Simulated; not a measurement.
A scan (energy against volume; even scaling of the relaxed cell, symmetry kept) gave these values. Level of theory: PBEsol (plane waves to 420 eV, PAW, scalar-relativistic).

- Bulk modulus at fixed cell shape B₀ (third-order Birch-Murnaghan fit): 67.1 GPa
- Pressure derivative B₀′ (fit): 4.7
- Equilibrium volume of the fit: 22.82 Å³/atom

**Question.** Of these crystals, all scanned alike, which one is it?
A. Ge (space group P6_3/mmc)
B. ZnSnO₃ (LiNbO3 type, space group R3c)
C. LiTaO₃ (LiNbO3 type, space group R3c)
D. PdF₄ (space group Fdd2)

**Answer.** A, Ge (space group P6_3/mmc). The others have, for the bulk modulus at fixed cell shape: PdF4 44.6 GPa, LiTaO3 125 GPa, ZnSnO3 185 GPa

All were relaxed with their symmetry unable to fall. LiTaO3 is run without spin polarisation. PdF4 is run without spin polarisation and with no Hubbard U. Spin-orbit coupling is left out. This structure of Ge comes from the Materials Project and wasn't matched to a measured cell, so whether it has been observed is unchecked; the measured ambient cells at hand have space group No. 227. ZnSnO3 was placed on the LiNbO3 prototype, a phase known from high-pressure synthesis. With the shape held, the modulus is that of even scaling; a crystal free to change shape is softer.

(Under strain, the slope of the energy per volume gives the stress and its curvature an elastic modulus.)
